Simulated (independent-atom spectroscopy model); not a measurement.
Sr₂LaSbO₆: ion backscattering

Material: Sr₂LaSbO₆, density 5.679 g/cm³ (from a DFT-relaxed cell). Simulated ion backscattering from a thin film (Rutherford cross sections with L'Ecuyer screening, mean atomic weights, no energy loss or resonances); ideal resolution, and atoms about as light as the ion give no peak.

Conditions: 2 MeV ⁷Li ions, scattering angle 150°.

```tsv
energy (keV)	assignment	relative intensity	kinematic factor	cross section (b/sr)
343	O	8.3	0.1716	0.147
1482	Sr	88.9	0.7412	4.73
1613	Sb	80.1	0.8063	8.53
1656	La	100.0	0.8281	10.7
```
